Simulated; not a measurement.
BaMgF4 in space group Cmc2_1 (No. 36; Pearson symbol oS24) at seven volumes, DFT-PBEsol with PAW potentials, shape and atoms relaxed at each. One row is withheld.

```csv
V (Å³/atom),P (GPa),gap on the k-mesh (eV)
13.165,5.91,7.46
13.599,3.79,7.33
14.033,1.87,7.19
14.467,0.00,6.99
14.901,-1.63,6.81
15.335,-3.06,6.65
15.769,?,?
```

### Question
Fit the shown pressures and predict the withheld one.

### Answer
Third-order Birch–Murnaghan: P = (3/2)B₀(x^(7/2) − x^(5/2))[1 + (3/4)(B′ − 4)(x − 1)] with x = (V₀/V)^(2/3). Least squares on the six rows gives V₀ = 14.476 Å³/atom, B₀ = 56.96 GPa, B′ = 2.07. At V = 15.769, x = 0.9446 and P = -4.44 GPa. The run itself gave -4.29 GPa.

### Question
Do the same for the gap.

### Answer
A parabola in y = ln(V/V₀) gives E_g = 7.00 + (-5.8)y + (-9)y² eV; at y = 0.0856 that is 6.44 eV. The run gave 6.51 eV, so the parabola extrapolates too low; this alone does not show whether the band edges move to other bands or points.

The first step of the workflow began from a Materials Project structure, measured or hypothetical; the Crystallography Open Database files this formula in space group No. 36, but the cells were not matched. Whether it is the stable phase at ambient conditions was not checked. The cell was relaxed with PBEsol under the symmetry of its start; whether a distortion lowers the energy is not shown. Scalar-relativistic: spin–orbit coupling is off unless named, which matters more the heavier the elements.

Potentials: the earlier of the program's two PAW sets. The files were generated under PBE; for other functionals the program regenerates the frozen cores, and for LDA and PBEsol the local potential too.
